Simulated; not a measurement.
La:
```
CELL_PARAMETERS angstrom
      3.64901     0.00000     0.00000
     -1.82450     3.16013     0.00000
      0.00000     0.00000    11.75737
ATOMIC_POSITIONS crystal
  La 0.00000 0.00000 0.00000
  La 0.00000 0.00000 0.50000
  La 0.33333 0.66667 0.25000
  La 0.66667 0.33333 0.75000
```

Relaxed with PBEsol (plane waves, PAW). Indices refer to the conventional cell of P6_3/mmc, a = b = 3.6490 Å, c = 11.7574 Å, α = β = 90.00°, γ = 120.00°.

Task: Simulate the powder diffraction pattern (Cu Kα1, λ = 1.54056 Å; lines above 1 %) up to 2θ = 90°.

Result: Simulated powder pattern, Cu Kα1, λ = 1.54056 Å (kinematic, ideal powder, no thermal factors, no anomalous dispersion; the 30 strongest lines at most, above 1 %, up to 2θ = 90°):

```
2θ (°)  d (Å)  I/Imax (%)          hkl
------  -----  ----------  -----------
28.22   3.160         7.8   (1 0 -1 0)
29.24   3.052          43   (1 0 -1 1)
30.38   2.939          34       (0004)
32.13   2.783         100   (1 0 -1 2)
36.49   2.460          24   (1 0 -1 3)
41.94   2.152         5.3   (1 0 -1 4)
48.20   1.887          11   (1 0 -1 5)
49.95   1.825          25   (1 1 -2 0)
55.10   1.665          21   (1 0 -1 6)
58.93   1.566         5.8   (2 0 -2 1)
59.59   1.550          30   (1 1 -2 4)
60.64   1.526          16   (2 0 -2 2)
62.58   1.483         4.8   (1 0 -1 7)
63.22   1.470         4.2       (0008)
63.42   1.465         4.6   (2 0 -2 3)
67.21   1.392         1.3   (2 0 -2 4)
70.62   1.333         1.1   (1 0 -1 8)
71.94   1.311         3.2   (2 0 -2 5)
77.55   1.230         7.9   (2 0 -2 6)
79.29   1.207         2.5   (1 0 -1 9)
80.81   1.188         4.8   (2 1 -3 1)
82.31   1.171          14   (2 1 -3 2)
84.03   1.151         2.2   (2 0 -2 7)
84.60   1.145          11   (1 1 -2 8)
84.78   1.143         4.3   (2 1 -3 3)
88.23   1.107         1.3   (2 1 -3 4)
88.70   1.102         5.9  (1 0 -1 10)
```

Symmetry was held in the PBEsol relaxation. Axis ratios of metals converge slowly with the k-mesh, so a and c are less sure than the volume. Spin–orbit coupling is left out wherever it is not named.

Potentials: the earlier of the program's two PAW sets. The files were generated under PBE; for other functionals the program regenerates the frozen cores, and for LDA and PBEsol the local potential too.
